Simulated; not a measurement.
Relaxed structure of ethylene glycol on the (100) surface of ZrC, one molecule per 43.7 Å² (the molecule's atoms stand last):

```
CELL_PARAMETERS angstrom
6.60854 0.00000 0.00000
0.00000 6.60854 0.00000
0.00000 0.00000 25.11074
ATOMIC_POSITIONS crystal
Zr 0.50000 0.50000 0.31859
Zr 0.50000 0.00000 0.31859
Zr 0.00000 0.50000 0.31859
Zr 0.00000 0.00000 0.31859
C 0.25000 0.25000 0.31859
C 0.25000 0.75000 0.31859
C 0.75000 0.25000 0.31859
C 0.75000 0.75000 0.31859
Zr 0.75018 0.74860 0.40933
Zr 0.74966 0.25148 0.40939
Zr 0.25037 0.74850 0.40942
Zr 0.25052 0.25155 0.40938
C 0.50018 0.50033 0.40909
C 0.50022 0.00005 0.40892
C 0.00014 0.50004 0.40868
C 0.99982 0.99986 0.40876
Zr 0.00000 0.00062 0.49796
Zr 0.99986 0.49811 0.50059
Zr 0.50013 0.00003 0.49842
Zr 0.50098 0.50226 0.50167
C 0.74900 0.75054 0.50346
C 0.74992 0.24930 0.50052
C 0.25051 0.75250 0.50032
C 0.24739 0.24667 0.50209
O 0.97710 0.55836 0.59745
C 0.13842 0.65510 0.62643
C 0.29843 0.49974 0.64050
O 0.40317 0.41443 0.59603
H 0.87676 0.66090 0.58566
H 0.20602 0.77505 0.60159
H 0.07822 0.72013 0.66366
H 0.41336 0.57438 0.66536
H 0.22996 0.37674 0.66411
H 0.30972 0.32633 0.57408
```

Level of theory: DFT PBE+D3(BJ), scalar-relativistic, plane waves, PAW. Plane waves to 420 eV, a k mesh through Γ of 3×3×1 on the computed 34-atom cell and Gaussian smearing (0.10 eV); no spin polarisation. A dipole correction removes the field between periodic images along c.

The slab and the molecular layer are also computed alone at these places.

Q: How does the adsorption energy per molecule split into interaction and deformation?

A: E_ads = -1.372 eV: interaction of the rigid parts -1.515 eV, deformation of the slab +0.073 eV, deformation of the molecule with its lateral interactions +0.070 eV.

Q: How much charge moves across the plane at z = 13.53 Å, midway between slab and molecule?

A: No net charge (under 0.01 e); half the integral of |Δρ| is 0.45 e.

Q: How does the density difference (whole less rigid parts, positive where electrons gather), summed over the plane, run along c?

A: (z (Å), Δρ (e/Å)): (6.14, 0.002), (6.28, 0.002), (6.56, 0.002), (6.70, 0.002), (6.84, 0.001), (7.11, -0.003), (7.25, -0.006), (7.39, -0.010), (7.67, -0.009), (7.81, 0.000), (7.95, 0.009), (8.23, 0.004), (8.37, -0.004), (8.65, -0.006), (8.79, -0.001), (8.93, 0.002), (9.21, 0.006), (9.35, 0.006), (9.49, 0.004), (9.77, -0.003), (9.90, -0.010), (10.04, -0.017), (10.32, -0.002), (10.46, 0.019), (10.60, 0.033), (10.88, 0.022), (11.02, 0.008), (11.16, -0.005), (11.44, -0.020), (11.58, -0.019), (11.72, -0.012), (12.00, 0.012), (12.14, 0.014), (12.28, -0.002), (12.56, -0.014), (12.69, 0.025), (12.97, 0.033), (13.11, -0.007), (13.25, -0.026), (13.53, 0.028), (13.67, 0.069), (13.81, 0.100), (14.09, 0.107), (14.23, 0.076), (14.37, 0.026), (14.65, -0.081), (14.79, -0.079), (14.93, -0.028), (15.21, -0.030), (15.35, -0.053), (15.48, -0.054), (15.76, -0.042), (15.90, -0.032), (16.04, -0.021), (16.32, -0.008), (16.46, -0.006), (16.60, -0.006), (16.88, -0.007), (17.02, -0.006), (17.30, -0.004), (17.44, -0.003), (17.58, -0.003), (17.86, -0.002), (18.00, -0.001), (18.14, -0.001), (18.41, 0.000), (18.55, 0.000), (18.69, 0.000), (18.97, 0.000), (19.11, 0.000)

Wall time of the runs, where recorded: PBE+D3(BJ) cell relaxation (2 atoms), 3.3 s; PBE+D3(BJ) single point (3 runs, 10 to 34 atoms), 4 to 22 s each; PBE+D3(BJ) relaxation (4 runs, 10 to 34 atoms), 35 s to 21 min each. They ran on 4 threads of various Arm Neoverse and Intel Xeon processors. Launch command of the longest: `dft run input.yaml --threads 4 --pin off --max-ram 10240MiB --backend cpu --events-out ev --progress --plain --runs-dir out`. Each time covers all that its run computed. The hosts were shared, so the times are rough. The program was a development build.
